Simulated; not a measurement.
# BeAg in 2 geometries

Calculated by all-electron LAPW (development build of 0.2): PBE, scalar-relativistic, point nuclei, basis target 0.25 meV an atom. The k mesh is very coarse, so the numbers hold for this mesh alone. Atoms are numbered as listed.

Cell A: BeAg in a generated model structure, strained or displaced out of its symmetry, 13.85 Å³ an atom. Sampling: 3×3×2 (shift 0.0, 0.0, 0.5) k-points, Fermi–Dirac smearing of 0.15 eV. No spin polarisation.

```
Ag Be
1.0
    -2.02978    1.25575   -1.04698
    -0.34942   -2.51201    0.94949
    -1.54370    1.54723    3.95978
Ag Be
1 1
Direct
  0.40311 0.87351 0.47149
  0.08784 0.70953 0.77232
```

Cell B: BeAg in a generated model structure, strained or displaced out of its symmetry, 14.52 Å³ an atom. Sampling: 3×3×2 (shift 0.0, 0.0, 0.5) k-points, Fermi–Dirac smearing of 0.15 eV. No spin polarisation.

```xyz
2
Lattice="0.5307 -2.1429 -1.5510 2.0649 1.7353 1.1583 -0.1211 -2.5619 3.6091" Properties=species:S:1:pos:R:3 pbc="T T T"
Ag    0.4817   -2.8953    2.3903
Be    2.3985   -3.8999    4.8240
```

Q: Order the cells by pressure, lowest first, and give each cell's largest force.

A: B: 3.87 GPa, 1.73 eV/Å; A: 72.35 GPa, 23.08 eV/Å.

In full, cell A:

```json
{"atom": "Ag1", "Fx (eV/Å)": "-3.039", "Fy (eV/Å)": "-7.710", "Fz (eV/Å)": "-21.545"}
{"atom": "Be2", "Fx (eV/Å)": "3.039", "Fy (eV/Å)": "7.710", "Fz (eV/Å)": "21.545"}
```

Stress tensor (GPa, compression positive), pressure 72.35 GPa:
```
 18.52   5.08  30.60
  5.08  29.72  54.50
 30.60  54.50 168.80
```

In full, cell B:

Forces (eV/Å): Ag1 (0.408, -1.216, 1.154); Be2 (-0.408, 1.216, -1.154).

Stress tensor (GPa, compression positive), pressure 3.87 GPa:
```
-0.34 -5.93 -3.47
-5.93  4.11 -6.01
-3.47 -6.01  7.85
```

Run times: of two timed runs behind this (PBE single point; inputs of 2 atoms), the shorter took 5 s of wall time and the longer 11 s, on one thread (processor not recorded). Launch command: `dft run in.yaml --backend cpu --pin off --plain --threads 1 --events-out e.ndjson --runs-dir o`. The hosts were shared with other jobs.
